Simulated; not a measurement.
# Calculated ⁴⁹Ti NMR of the central transition for Li₆Ti₂O₇

Cell: a Materials Project structure (computed, not necessarily an observed phase), taken as it stands.

Space group C2/c (No. 15); a = 9.9458, b = 5.7135, c = 9.6394 Å, β = 101.07°.

| site | Wyckoff | site symmetry | x | y | z |
| --- | --- | --- | --- | --- | --- |
| Li1 | 8f | 1 | 0.2041 | 0.8717 | 0.3869 |
| Li3 | 8f | 1 | 0.4350 | 0.6420 | 0.4032 |
| Li4 | 8f | 1 | 0.4297 | 0.0999 | 0.3900 |
| Ti | 8f | 1 | 0.3162 | 0.8863 | 0.1308 |
| O17 | 8f | 1 | 0.2483 | 0.1114 | 0.2495 |
| O18 | 8f | 1 | 0.8644 | 0.8653 | 0.4986 |
| O21 | 8f | 1 | 0.3777 | 0.1180 | 0.0246 |
| O22 | 4e | 2 | 0.5000 | 0.8516 | 0.2500 |

One atom of each set is listed; the run and its k-mesh use a cell of 30 atoms with edges of 5.74, 5.74, 9.64 Å.

The numbers come from a DFT calculation (r2SCAN, plane waves and PAW, scalar-relativistic, 500 eV cutoff, Γ-centred 4×4×3 k-points, Fermi–Dirac smearing 0.02 eV).

⁴⁹Ti has I = 7/2 and Q = 247.0 mb (Pyykkö 2018); at 21.1 T its Larmor frequency is ν₀ = 50.7 MHz. Only the quadrupole interaction is simulated: positions count from each site's isotropic chemical shift, and J coupling is left out, as are shift anisotropy and dipolar coupling, which fast spinning averages.

(1) Simulate the second-order pattern (fast magic-angle spinning, Gaussian broadening 0.03 kHz) of site Ti (6 O at 1.85–2.12 Å).

Results:

(1) The calculation gives C_Q = 3.08 MHz and η = 0.71, so ν_Q = 0.220 MHz and the centre of gravity lies at -11.0 ppm (-0.556 kHz).

| offset (kHz) | height |
| --- | --- |
| -1.359 | 0 |
| -1.313 | 1 |
| -1.267 | 7 |
| -1.221 | 8 |
| -1.175 | 8 |
| -1.129 | 15 |
| -1.083 | 20 |
| -1.037 | 22 |
| -0.992 | 23 |
| -0.946 | 24 |
| -0.900 | 26 |
| -0.854 | 28 |
| -0.808 | 30 |
| -0.762 | 34 |
| -0.716 | 60 |
| -0.670 | 100 |
| -0.624 | 75 |
| -0.578 | 71 |
| -0.532 | 78 |
| -0.487 | 84 |
| -0.441 | 62 |
| -0.395 | 53 |
| -0.349 | 47 |
| -0.303 | 43 |
| -0.257 | 39 |
| -0.211 | 37 |
| -0.165 | 35 |
| -0.119 | 33 |
| -0.073 | 31 |
| -0.028 | 23 |
| 0.018 | 1 |
| 0.064 | 0 |

Run time: a run of the calculation behind this (30 atoms in its input) needed 2.3 min of wall time on one thread of Arm Neoverse V1. The command was `dft run input.yaml --threads 1 --pin off --max-ram 2560MiB --backend cpu --events-out ev --progress --plain --runs-dir out`. The host was shared with other jobs. The program was a development build.
